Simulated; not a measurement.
In r²SCAN in a plane-wave PAW code, ScRh₃N in the anti-perovskite structure (Pm-3m) relaxes to a = 4.077 Å. Sc has 12 nearest neighbours from 2.88 Å (cuboctahedral); N has 6 nearest neighbours from 2.04 Å (octahedral). Its formation energy from the elements is -0.42 eV/atom, with no fitted shifts.

Electronic character: metallic (no gap). The magnetic state found is ferromagnetic. The net moment is 0.15 μB per atom.

An equation-of-state fit gives a bulk modulus of 221 GPa. Bader charges are Sc +1.67, Rh -0.21, N -1.05 e.

The start of the workflow was typed in or built on a structure type; neither database checked (COD, Materials Project) lists it. Its standing as an ambient phase is unchecked. Symmetry was held in the r²SCAN relaxation; its stability against distortions is not shown here. The final state is ferromagnetic, the only order run, not a proven ground state. Other orbital occupations within this spin state were not tried. No Hubbard U is applied. The references are the lowest solids computed at this level, not always the standard phases (solids in place of the gases). Scalar-relativistic: spin–orbit coupling is off unless named, which matters more the heavier the elements.

Potentials: the earlier of the program's two PAW sets. The files were generated under PBE; for other functionals the program regenerates the frozen cores, and for LDA and PBEsol the local potential too.
